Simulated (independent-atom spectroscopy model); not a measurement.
# X-ray reflectivity of Zr / GaAs / In₂O₃ / Hf / Al₂O₃

Calculated: specular X-ray reflectivity by Parratt recursion with Névot-Croce roughness and Henke factors; no beam divergence or background; θ is the grazing angle of incidence, not 2θ. Photon energy 8047.8 eV; layers from the top.

| layer | density (g/cm³) | thickness (nm) | roughness of its top (nm) |
| --- | --- | --- | --- |
| Zr | 5.87 | 27.4 | 0.79 |
| GaAs | 5.31 | 7.38 | 0.24 |
| In₂O₃ | 6.43 | 17.9 | 0.52 |
| Hf | 12.38 | 2.76 | 0.55 |
| Al₂O₃ | 3.95 | substrate | 0.89 |

```tsv
θ (°)	log₁₀ R
0.07	-0.01
0.09	-0.01
0.11	-0.02
0.13	-0.02
0.15	-0.03
0.17	-0.03
0.19	-0.04
0.21	-0.04
0.23	-0.05
0.25	-0.06
0.27	-0.07
0.29	-0.10
0.31	-0.14
0.33	-0.36
0.35	-0.45
0.37	-1.34
0.39	-1.01
0.41	-1.22
0.43	-0.97
0.45	-1.87
0.47	-1.54
0.49	-1.28
0.51	-2.13
0.53	-1.78
0.55	-1.58
0.57	-2.54
0.59	-2.05
0.61	-1.62
0.63	-1.98
0.65	-3.44
0.67	-2.00
0.69	-1.98
0.71	-2.91
0.73	-2.64
0.75	-2.15
0.77	-2.48
0.79	-3.52
0.81	-2.36
0.83	-2.20
0.85	-2.63
0.87	-3.48
0.89	-2.69
0.91	-2.69
0.93	-3.60
0.95	-3.31
0.97	-2.71
0.99	-2.81
1.01	-3.48
1.03	-3.27
1.05	-2.91
1.07	-3.09
1.09	-4.15
1.11	-3.78
1.13	-3.31
1.15	-3.56
1.17	-4.77
1.19	-3.69
1.21	-3.42
1.23	-3.71
1.25	-5.00
```

The reflectivity stays below one half from 0.33° on. Away from its ends the grid shows 13 minima deeper than 0.02 in log₁₀ R, and log₁₀ R is -5.0 at 1.25°. Above the critical angle this step would barely resolve the fastest fringes.
